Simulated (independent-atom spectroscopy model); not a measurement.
Calculated for a thin film: kinematic factor at the mean atomic weight, Rutherford cross section in the laboratory frame with L'Ecuyer screening, area = atoms × cross section. Energy loss, isotope splitting and nuclear resonances are left out, resolution is ideal, and atoms about as light as the ion give no peak. Conditions: 1.5 MeV ⁴He ions, scattering angle 170°.

Q: Which composition gives this spectrum?

```csv
energy (keV),relative intensity
849,12.5
1128,100.0
1338,53.4
```

In this model the signal per atom, relative to the largest, is 0.0588 for the peak at 849, 0.208 for the peak at 1128, 1.00 for the peak at 1338.

A. LaFeSi₂
B. LaFe₂Si₂
C. LaFeSi
D. LaFe₉Si₄

A: D. Assignments: 849 Si, 1128 Fe, 1338 La. Intensity over signal per atom gives Si 12.5/0.0588 ≈ 210, Fe 100.0/0.208 ≈ 480, La 53.4/1.00 ≈ 53, in the ratio 4 : 9 : 1.
